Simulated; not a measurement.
Here is the system:

PbO₂:
```
PbO2
1.0
    5.08153     0.00000     0.00000
    0.00000     5.08153     0.00000
    0.00000     0.00000     3.44358
Pb O
2 4
Cartesian
  0.00000   0.00000   0.00000
  2.54077   2.54077   1.72179
  1.56486   1.56486   0.00000
  3.51667   3.51667   0.00000
  0.97590   4.10563   1.72179
  4.10563   0.97590   1.72179
```

This is the PBE-relaxed structure.

Problem. All from the unnamed program at the PBE level (PAW), unless another level is named. Estimate the electronic character.

Solution. metallic (no gap).

Problem. Give the density of states at the Fermi level.

Solution. 0.06 states/eV per atom (mean over ±0.08 eV).

Problem. Next, the formation energy from the elements (no fitted shifts)?

Solution. -0.77 eV/atom.

Space group P4_2/mnm (rutile). The PBE relaxation kept the symmetry of its start. The references are the lowest solids computed at this level, not always the standard phases (solids in place of the gases). Scalar-relativistic: spin–orbit coupling is off unless named, which matters more the heavier the elements.

Potentials: the later of the program's two PAW sets.
